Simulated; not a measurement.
The relaxed structure here is a generated cell of Ba: the first start was made by a random draw of sites in a space group, and the end was not matched to a known phase here, so it may be hypothetical. Known forms of Ba include space group No. 229.

One stationary structure of Ba. Space group R-3m (No. 166). All values below come from r2SCAN (plane waves to 500 eV, PAW, scalar-relativistic).

```xyz
4
Lattice="7.3742 4.2575 1.3999 -7.3742 4.2575 1.3999 0.0000 -8.5150 1.3999" Properties=species:S:1:pos:R:3 pbc="T T T"
Ba     0.0000     4.2575     1.3999
Ba    -3.6871    -2.1288     1.3999
Ba     3.6871    -2.1288     1.3999
Ba     0.0000     0.0000     2.0999
```

| Quantity | Value |
|---|---|
| Volume per atom | 65.93 Å³ |
| Density | 3.46 g/cm³ |
| Band gap | no gap (metallic) |
| Density of states at the Fermi level | about 1.6 states/eV/atom (0.05 eV Fermi–Dirac broadening, 12×12×12 k-mesh) |
| Shortest distance | Ba–Ba 4.20 Å |
| k-mesh | 12×12×12 |

The run was made without spin polarisation.

The run could not lose the symmetry of its start: the end is stationary, and may be a saddle point rather than a minimum.

All atoms sit on sites fixed by symmetry, so only the cell could relax.
